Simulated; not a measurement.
## Is this Ta₃AlN₄ stable against decomposition?

Computed with DFT PBE, scalar-relativistic, plane waves, PAW. All cells share a 420 eV cutoff and Γ-centred k meshes spaced at most about 0.3 Å⁻¹ (about 0.25 or finer for metals, 2π included). No spin polarisation.

Energies over the elements count from the elements' standard structures at the same level (N₂ as a molecule), with no fitted energy shifts.

These are static total energies at zero pressure. Spin–orbit coupling, which can matter for Ta, is left out.

The competitors are the elements and 11 reference phases of this chemical system (from databases or known types, among them AlN, Ta2Al, Ta2N, Ta3N, Ta3N5, Ta4N3, Ta4N5, Ta5Al3), relaxed at the same level; other known phases may be missing.

The candidate was reached from: Ta and Al ordered on nickel arsenide sites.

```
Ta Al N
1.0
     2.91077    0.00000    0.00000
    -1.45538    2.52080    0.00000
     0.00000    0.00000   11.28224
Ta Al N
3 1 4
Cartesian
  0.0000 0.0000 5.6411
  0.0000 0.0000 2.6818
  0.0000 0.0000 8.6004
  0.0000 0.0000 0.0000
  0.0000 1.6805 1.1769
  0.0000 1.6805 7.0999
  1.4554 0.8403 4.1823
  1.4554 0.8403 10.1053
```

Q: Is it stable, and against what?

A: Not stable. Its formation energy is -0.925 eV/atom. The lowest competing mixture at this composition is this:

| phase | space group | source | share of atoms | ΔE_f (eV/atom) |
| --- | --- | --- | --- | --- |
| AlN | P6_3mc (No. 186) | COD | 0.2500 | -1.368 |
| TaN | P-62m (No. 189) | Materials Project | 0.7500 | -1.164 |

The mixture lies at -1.215 eV/atom, and the candidate lies 0.29 eV/atom above it. The candidate matches no cell in the subsets of the Crystallography Open Database and the Materials Project at hand. A phase this far over the hull is unlikely to be made.
